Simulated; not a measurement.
**YbCo3B2, a strained cell with displaced atoms**

```
Co Yb B
1.0
     4.94969   -0.04990    0.07977
    -2.51806    4.21793   -0.00817
     0.04832    0.02218    2.91760
Co Yb B
3 1 2
Direct
  0.53538 0.07508 0.47874
  0.49123 0.49658 0.55843
  0.99154 0.49753 0.58135
  0.00505 0.04313 0.93957
  0.36845 0.70214 0.09143
  0.71385 0.32229 0.99326
```

Method: PBE, collinear spin; PAW, plane waves to 420 eV, 4×4×6 (shifted by 0.5, 0.5, 0.5 steps) mesh, fermi-dirac occupations (width 0.0476 eV), atoms fixed.


Q: Is it stable against the elements?

A: 0.12 eV an atom against the elements' usual phases (free molecules for gases, crystals otherwise, with no correction for O₂ or N₂), so at this geometry it isn't bound against them. Relaxing would lower it.

Q: Is the cell too large or too small?

A: The pressure is 35.1 GPa (compression positive), so with the atoms held at these fractions the cell would first expand; the forces are large, so a full relaxation may end otherwise. The principal stresses 20.9, 28.0, 56.3 GPa differ, so its shape would change too.

Q: What happens at the Fermi level?

A: It is a metal, with about 10 states/eV a cell as the mean within 0.25 eV of the Fermi level, mostly Yb f (56 %) and Co d (35 %).

Q: Where is the largest force?

A: The largest is on Co3: 8.42 eV/Å, components (3.87, 6.08, -4.36). It makes 159° with the line to a nearest neighbour, B6 at 1.66 Å, pointing away from it.

Origin: a strained cell with displaced atoms, so it need not be a known compound. Caveats: the k mesh is coarse if the cell is a metal; atoms or cell far from equilibrium; f levels without a U or exact exchange are poorly placed.

Time and hardware: the run behind this (6 atoms in its input) took 1.7 min of wall time on one thread (processor not recorded). The program was a development build.
